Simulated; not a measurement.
How far is this Co2Ge from the hull?

Level of theory: DFT PBE, scalar-relativistic, plane waves, PAW. Settings: cutoff 420 eV, Γ-centred meshes spaced at most about 0.3 Å⁻¹, and about 0.25 Å⁻¹ or finer for metals (2π included), Gaussian smearing. Spin is collinear in cells that carry moments; the others ran without spin or lost their moments.

Energies over the elements count from the elements' standard structures at the same level, with no fitted energy shifts.

These are static total energies at zero pressure. Another magnetic order may lie lower.

The competitors are the elements and 5 reference phases of this chemical system (from databases or known types: Co2Ge, Co3Ge2, Co4Ge, CoGe, CoGe2), relaxed at the same level; other known phases may be missing.

The candidate was reached from: random cell.

Space group Cmmm (No. 65). a = 4.588 Å, b = 8.418 Å, c = 2.507 Å, α = 90.00°, β = 90.00°, γ = 90.00°
```json
{"atom": "Ge", "site": "2d", "symmetry": "mmm", "x": "0.0000", "y": "0.0000", "z": "0.5000"}
{"atom": "Co", "site": "4f", "symmetry": "..2/m", "x": "0.2500", "y": "0.2500", "z": "0.5000"}
```

Task: Is it stable, and against what?

Result: Not stable. Its formation energy is 0.686 eV/atom. The lowest competing mixture at this composition is this:

```tsv
phase	space group	source	share of atoms	ΔE_f (eV/atom)
Co	-	element	0.3333	-0.0005
CoGe	C2/m (No. 12)	Materials Project	0.6667	-0.205
```

The lowest database cell of Co (-0.0005) lies slightly below the reference, hence the non-zero entry.

The mixture lies at -0.137 eV/atom, and the candidate lies 0.82 eV/atom above it. The candidate matches no cell in the subsets of the Crystallography Open Database and the Materials Project at hand. A phase this far over the hull is unlikely to be made. It holds Ge–Ge chains (shortest 2.51 Å). It carries parallel moments up to 1.4 μB.
